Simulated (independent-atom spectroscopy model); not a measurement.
Calculated by the mixture rule from the Elam, Ravel and Sieber tables (narrow beam).

Question: What fraction of a narrow beam of 10 keV photons passes 0.0085 mm of ThGaRh (density 11.006 g/cm³)?

Answer: The formula mass is 404.6 g/mol (xraylib weights).

```
element  atoms  mass fraction  μ/ρ (cm²/g)  product
     Th      1         0.5734        168.9    96.86
     Ga      1         0.1723        34.20    5.893
     Rh      1         0.2543        105.3    26.77
```

The sum is μ/ρ = 129.5 cm²/g, so μ = 1426 cm⁻¹ and the transmission is exp(−μt) = 0.298.
